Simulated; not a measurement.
With DFT-r²SCAN with PAW potentials, CaC2 in the monoclinic phase (C2/m; Ca on 2a, C on 4i) relaxes to a = 5.490 Å, b = 5.461 Å, c = 4.060 Å, β = 128.2°. Against the elements it lies at -0.14 eV/atom, with no fitted shifts.

The Kohn–Sham gap is 1.73 eV (indirect). The electron mass is 0.32, 0.35, 1.4 mₑ (principal values). The hole mass is 1.8, 2.3, 4.8 mₑ (principal values).

The workflow started from a Materials Project entry (that database holds measured and hypothetical structures alike); the Crystallography Open Database copy checked does not list it. COD files the formula under space group No. 2. Its standing as an ambient phase is unchecked. The r²SCAN relaxation kept the symmetry of its start; whether a distortion lowers the energy is not shown. The references are the lowest solids computed at this level, not always the standard phases.

Potentials: the later of the program's two PAW sets.
